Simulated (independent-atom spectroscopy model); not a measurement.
# Ion backscattering of Cs₂TiW₃O₁₂

Material: Cs₂TiW₃O₁₂, density 6.438 g/cm³ (from a DFT-relaxed cell). Simulated ion backscattering from a thin film (Rutherford cross sections with L'Ecuyer screening, mean atomic weights, no energy loss or resonances); ideal resolution, and atoms about as light as the ion give no peak.

Conditions: 2 MeV ⁴He ions, scattering angle 150°.

```csv
energy (keV),assignment,relative intensity,kinematic factor,cross section (b/sr)
770,O,4.2,0.3848,0.0850
1463,Ti,2.9,0.7314,0.709
1787,Cs,37.0,0.8937,4.45
1844,W,100.0,0.9219,8.02
```

**Question.** How do the shares of the listed intensity compare with the atomic fractions?

**Answer.** W: 69.4 % of the intensity, 16.7 % of the atoms; Cs: 25.7 % of the intensity, 11.1 % of the atoms; O: 2.9 % of the intensity, 66.7 % of the atoms; Ti: 2.0 % of the intensity, 5.6 % of the atoms. The Rutherford cross section grows roughly as Z².
